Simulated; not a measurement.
TiPbO3:
```yaml
crystal:
  lattice:
    - [3.85877, 0.00000, 0.00000]
    - [0.00000, 3.85877, 0.00000]
    - [0.00000, 0.00000, 4.26962]
  atoms:
    - { symbol: Ti, position: [0.50000, 0.50000, 0.58316] }
    - { symbol: Pb, position: [0.00000, 0.00000, 0.12350] }
    - { symbol: O, position: [0.00000, 0.50000, 0.49396] }
    - { symbol: O, position: [0.50000, 0.00000, 0.49396] }
    - { symbol: O, position: [0.50000, 0.50000, 0.99563] }
```

Relaxed with PBEsol. Special points in fractions of this cell's reciprocal vectors: Γ (0.000, 0.000, 0.000); X (0.000, 0.500, 0.000); M (0.500, 0.500, 0.000); Z (0.000, 0.000, 0.500); R (0.000, 0.500, 0.500); A (0.500, 0.500, 0.500).

List the band energies nearest the valence-band maximum at these points for PBEsol (plane waves, PAW).

In eV from the valence-band maximum; about four levels below and three above (degenerate sets whole), none deeper than 8.9 eV; points with the same levels are listed once.

```json
[
 {"k": "Γ", "below": "-2.10 -2.09 -1.45 -1.45", "above": "1.71 3.06 3.06"},
 {"k": "X", "below": "-2.38 -2.26 -1.99 0.00", "above": "2.90 3.20 3.23"},
 {"k": "M", "below": "-2.96 -2.96 -2.25 -1.98 -0.58", "above": "3.04 3.36 3.36"},
 {"k": "Z", "below": "-2.21 -1.35 -1.35 -0.68", "above": "1.71 2.65 3.68 3.68"},
 {"k": "R", "below": "-2.86 -2.10 -1.13 -0.99", "above": "3.02 3.58 3.73"},
 {"k": "A", "below": "-3.90 -0.95 -0.95 -0.60", "above": "3.25 3.25 3.73"}
]
```

Space group P4mm. The cell was relaxed with PBEsol under the symmetry of its start. The run is not spin-polarised. Spin–orbit coupling is left out wherever it is not named.

Potentials: the earlier of the program's two PAW sets. The files were generated under PBE; for other functionals the program regenerates the frozen cores, and for LDA and PBEsol the local potential too.
